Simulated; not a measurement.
Task: CoCl2 in space group R-3m (No. 166; Co on 3a, Cl on 6c) is relaxed with the unnamed program at the r²SCAN+D4 level (PAW). What lattice parameters of the conventional cell result?

Result: a = 3.535 Å, c = 17.352 Å.

Task: Give the free coordinates with the occupied sites.

Result: In one choice of origin and axes:

| atom | site | symmetry | x | y | z |
|---|---|---|---|---|---|
| Co | 3a | -3m | 0.0000 | 0.0000 | 0.0000 |
| Cl | 6c | 3m | 0.0000 | 0.0000 | 0.2572 |

Task: Is it a metal or does it have a gap at this level?

Result: A gap of 1.53 eV, indirect.

The first step of the workflow began from a Materials Project structure, measured or hypothetical; the Crystallography Open Database files this formula in space group No. 166, but the cells were not matched. Whether it is the stable phase at ambient conditions was not checked. The r²SCAN+D4 relaxation kept the symmetry of its start; whether a distortion lowers the energy is not shown. Magnetic state: ferromagnetic, chosen from 4 collinear starts compared on coarse meshes (ties went to the first, and starts can fall back to one state), not a proven ground state. Other orbital occupations within this spin state were not tried. No Hubbard U is applied.

Potentials: the earlier of the program's two PAW sets. The files were generated under PBE; for other functionals the program regenerates the frozen cores, and for LDA and PBEsol the local potential too.
